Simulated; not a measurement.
Monolayer Ru (flat square-type, P4/mmm in the vacuum cell, 1 atoms) under equal strain ε along x and y, atoms relaxed, the unnamed program at the r²SCAN+D4 level (PAW). Strained cells keep size and symmetry, so buckling is not allowed; words on stability below refer to the unstrained layer.

```json
[
 {"ε (%)": "-4", "tension xx (N/m)": "?"},
 {"ε (%)": "-2", "tension xx (N/m)": "-4.63"},
 {"ε (%)": "0", "tension xx (N/m)": "0.00"},
 {"ε (%)": "2", "tension xx (N/m)": "3.87"},
 {"ε (%)": "4", "tension xx (N/m)": "6.81"}
]
```

Task: Fit the shown tensions and predict the withheld one.

Result: A parabola gives σ = 0.03 + 212.1ε + (-1056)ε² N/m, whose slope estimates C11 + C12. At ε = -0.04 that is -10.14 N/m. The run itself gave -10.96 N/m.

The layer was typed in or built on a layer type; whether it exists free-standing was not checked. It is flat by the symmetry kept. The cell was relaxed with r²SCAN+D4 under the symmetry of its start; its stability against distortions is not shown here. Magnetic state: started ferromagnetic, the only order run, not a proven ground state. The moment is 0.55 μB per cell without strain and 0.35 μB at -2 %, and it has vanished at -4 %, so the withheld point is non-magnetic while the fitted ones are ferromagnetic. The cell computed holds one magnetic atom, so no antiferromagnetic order was within reach. Other orbital occupations within this spin state were not tried. The pairwise dispersion correction was not fitted to metals.

Potentials: the later of the program's two PAW sets.
